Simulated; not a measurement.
A plane-wave DFT run (scalar-relativistic PAW potentials unless the input names others): input and command.

```yaml
crystal:
  lattice:
    - [0.0, 0.0, -6.2082718788]
    - [7.7384098804, 0.9930376623, 0.0]
    - [-4.7292007826, -8.1912160348, 0.0]
  atoms:
    - { symbol: Mg, position: [0.75, 0.746847001, 0.1234235005] }
    - { symbol: Ba, position: [0.75, 0.2501156013, 0.1268591395] }
    - { symbol: Ba, position: [0.75, 0.7537311426, 0.6268655713] }
    - { symbol: Ba, position: [0.75, 0.2501156013, 0.6232564618] }
    - { symbol: Mg, position: [0.25, 0.2983867788, 0.3991933894] }
    - { symbol: Ba, position: [0.25, 0.7489592161, 0.3400081344] }
    - { symbol: Mg, position: [0.25, 0.2028854428, 0.8514427214] }
    - { symbol: Ba, position: [0.25, 0.7489592161, 0.9089510817] }
basis:
  ecutwfc: 30
kpoints:
  mp_grid: { grid: [6, 6, 6] }
hamiltonian:
  xc: pbe
scf:
  occupations: { method: gaussian, width: 0.1 }
  max_iter: 50
output:
  forces: true
  eigenvalues: true
  stress: true
```

```bash
dft run input.yaml --threads 1 --pin off --max-ram 2560MiB --backend cpu --events-out ev --progress --plain --runs-dir out
```

Abridged log:
```
Basis set: ecut = 30 eV, 141 PW (Γ), exchange–correlation on 24×30×36 points (8 copies of the dense FFT grid, shifted against one another)
Bands: 48, of which v1, the nominal top of the filled ones, is band 40 counted from 1 (39 counted from 0)
Symmetry: 4 space group operations
k-points: 52 of 216 (time reversal used)
SCF iter   1: F=—  HF=-33972.126671 eV  |F-HF|=—  |Δ(HF+E_count)|=         —  Δρ=6.83e-1  dr2=1.74e3  ethr=1.77e-3  ⟨swp⟩=1.0  Hψ=7075  notcnv=0
SCF iter   2: F=—  HF=-32299.791810 eV  |F-HF|=—  |Δ(HF+E_count)|=    1.67e3  Δρ=5.67e-2  dr2=2.05e1  ethr=1.77e-3  ⟨swp⟩=9.0  Hψ=14527  notcnv=0  defer=59
SCF iter   3: F=—  HF=-32290.060087 eV  |F-HF|=—  |Δ(HF+E_count)|=    9.73e0  Δρ=2.09e-2  dr2=3.82e0  ethr=1.77e-3  ⟨swp⟩=5.0  Hψ=5663  notcnv=0  defer=43
SCF iter   4: F=—  HF=-32288.754508 eV  |F-HF|=—  |Δ(HF+E_count)|=    1.31e0  Δρ=4.57e-3  dr2=2.28e-1  ethr=1.77e-3  ⟨swp⟩=4.7  Hψ=5353  notcnv=0  defer=26
SCF iter   5: F=—  HF=-32288.696296 eV  |F-HF|=—  |Δ(HF+E_count)|=   5.82e-2  Δρ=1.40e-3  dr2=2.95e-2  ethr=2.85e-4  ⟨swp⟩=2.8  Hψ=3205  notcnv=0  defer=29
SCF iter   6: F=—  HF=-32288.682936 eV  |F-HF|=—  |Δ(HF+E_count)|=   1.34e-2  Δρ=5.06e-4  dr2=3.18e-3  ethr=3.68e-5  ⟨swp⟩=2.6  Hψ=3031  notcnv=0  defer=27
SCF iter   7: F=—  HF=-32288.681447 eV  |F-HF|=—  |Δ(HF+E_count)|=   1.49e-3  Δρ=1.12e-4  dr2=1.65e-4  ethr=3.97e-6  ⟨swp⟩=2.7  Hψ=2933  notcnv=0  defer=27
SCF iter   8: F=—  HF=-32288.681370 eV  |F-HF|=—  |Δ(HF+E_count)|=   7.67e-5  Δρ=3.48e-5  dr2=1.77e-5  ethr=2.06e-7  ⟨swp⟩=3.3  Hψ=3440  notcnv=0  defer=27
SCF iter   9: F=—  HF=-32289.168858 eV  |F-HF|=—  |Δ(HF+E_count)|=   4.87e-1  Δρ=1.17e-4  dr2=1.49e-4  ethr=2.21e-8  ⟨swp⟩=5.1  Hψ=5920  notcnv=0  defer=27
SCF iter  10: F=—  HF=-32289.168857 eV  |F-HF|=—  |Δ(HF+E_count)|=   6.96e-7  Δρ=1.14e-4  dr2=1.42e-4  ethr=2.21e-8  ⟨swp⟩=1.0  Hψ=2484  notcnv=0  defer=27
SCF iter  11: F=—  HF=-32289.168841 eV  |F-HF|=—  |Δ(HF+E_count)|=   1.59e-5  Δρ=4.70e-5  dr2=2.26e-5  ethr=2.21e-8  ⟨swp⟩=4.0  Hψ=4905  notcnv=0  defer=27
SCF iter  12: F=—  HF=-32289.168839 eV  |F-HF|=—  |Δ(HF+E_count)|=   2.61e-6  Δρ=9.19e-6  dr2=8.33e-7  ethr=2.21e-8  ⟨swp⟩=2.0  Hψ=2866  notcnv=0  defer=27
SCF iter  13: F=—  HF=-32289.168839 eV  |F-HF|=—  |Δ(HF+E_count)|=   1.04e-8  Δρ=5.41e-6  dr2=3.11e-7  ethr=1.04e-9  ⟨swp⟩=2.8  Hψ=2799  notcnv=0  defer=27
SCF iter  14: F=-32289.168839 eV  HF=-32289.168839 eV  |F-HF|=8.84e-10  |Δ(HF+E_count)|=   3.37e-8  Δρ=4.15e-7  dr2=1.70e-9  ethr=1.25e-10  ⟨swp⟩=16.5  Hψ=12657  notcnv=0
the search or the solves at the SCF's close seem to have found levels that the self-consistency loop had missed (the run counts 1). By its estimate they hold under 1e-12 electrons; where the run keeps them, the occupations were computed again with them
SCF 1 converged in 14 iterations: F = -32289.168839 eV  dr2 = 1.70e-9
SCF converged after 14 iterations
Free energy (F): -32289.168839 eV
Harris-Foulkes:  -32289.168839 eV  (|F-HF|=8.84e-10)
Internal energy: -32289.125287 eV  (E = F + TS)
E sigma→0 (E₀):  -32289.147063 eV
Entropy (-TS):   -0.043552 eV (-5.444 meV/atom)
Fermi energy:    10.914563 eV
--- Forces (eV/Å), atoms counted from 1 ---
  atom   1  Mg    -0.05019959     0.02898274     0.00000000
  atom   2  Ba     0.02903289    -0.02395564     0.00000000
  atom   3  Ba     0.05913209    -0.03413993     0.00000000
  atom   4  Ba     0.03526264    -0.01316540     0.00000000
  atom   5  Mg     0.21831919    -0.12604664     0.00000000
  atom   6  Ba     0.56906298     1.18710814     0.00000000
  atom   7  Mg    -0.12029668     0.06945332     0.00000000
  atom   8  Ba    -0.74353432    -1.08637706     0.00000000
--- Stress (GPa, compression-positive) ---
     -464.705683       0.309388       0.000000
        0.309388    -464.348432       0.000000
        0.000000       0.000000    -466.099956
  P = ⅓ Tr σ = -465.0514 GPa (-4650.514 kbar)
```

**Question.** What is wrong with this input?

**Answer.** The fault is a cutoff far too low (basis.ecutwfc: 420 → 30, the first being the value of the sound run). Setting it back cures it. The log, from which this was withheld above, says: «Warning: basis.ecutwfc = 30 eV is below the records' recommended 420 eV, and the density's cutoff is lower with it unless basis.ecutrho_ratio is high enough to keep the records' density cutoff: compare with a run at a higher cutoff» The run converged all the same, with an energy at zero smearing 403.7 eV/atom above the reference's, pressure -465.05 GPa, largest force 1.316 eV/Å, no gap on the mesh, so convergence alone doesn't show that an input is right. A reference run on usual settings, whose relaxation ended at this geometry, converged, and the end of its own relaxation has pressure 0.05 GPa, largest force 0.004 eV/Å, no gap on the mesh.

The run took 4.2 s on 1 thread of Intel(R) Xeon(R) 6975P-C (Granite Rapids), with other jobs on the host, peak memory 0.38 GiB.